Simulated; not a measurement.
Input and command of a calculation (plane waves; scalar-relativistic PAW potentials unless the input names others):

```yaml
crystal:
  lattice:
    - [6.301484783, 0.0, 0.0]
    - [0.0, 6.301484783, 0.0]
    - [0.0, 0.0, 6.301484783]
  atoms:
    - { symbol: Rb, position: [0.0, 0.5, 0.5] }
    - { symbol: Rb, position: [0.5, 0.0, 0.5] }
    - { symbol: Rb, position: [0.5, 0.5, 0.0] }
    - { symbol: Hg, position: [0.0, 0.0, 0.0] }
basis:
  ecutwfc: 420
kpoints:
  mp_grid: { grid: [8, 8, 8] }
hamiltonian:
  xc: pbe
scf:
  occupations: { method: gaussian, width: 0.1 }
  max_iter: 80
output:
  forces: true
  eigenvalues: true
  stress: true
ENCUT: 60
```

```bash
dft run input.yaml --threads 1 --pin off --max-ram 1331MiB --backend cpu --events-out ev --progress --plain --runs-dir out
```

What will the program do with this input?

The program refuses it, because of a keyword of another program (ENCUT: not typed → 60). Without that key it is accepted.

Abridged log:
```
Error: YAML parse error: error: line 24 column 1: unknown field `ENCUT`, expected one of crystal, accuracy, basis, kpoints, hamiltonian, magnetization, projection, total_charge, correlation, batch, efield, external_charges, scf, relax, neb, saddle, md, ramp, phonons, dielectric, real_time, elastic, magnetic_configurations, gw, evaluate, workflow, output, checkpoint, execution
  --> <input>:24:1
   |
22 |   eigenvalues: true
23 |   stress: true
24 | ENCUT: 60
   | ^ unknown field `ENCUT`, expected one of crystal, accuracy, basis, kpoints, hamiltonian, magnetization, projection, total_charge, correlation, batch, efield, external_charges, scf, relax, neb, saddle, md, ramp, phonons, dielectric, real_time, elastic, magnetic_configurations, gw, evaluate, workflow, output, checkpoint, execution
```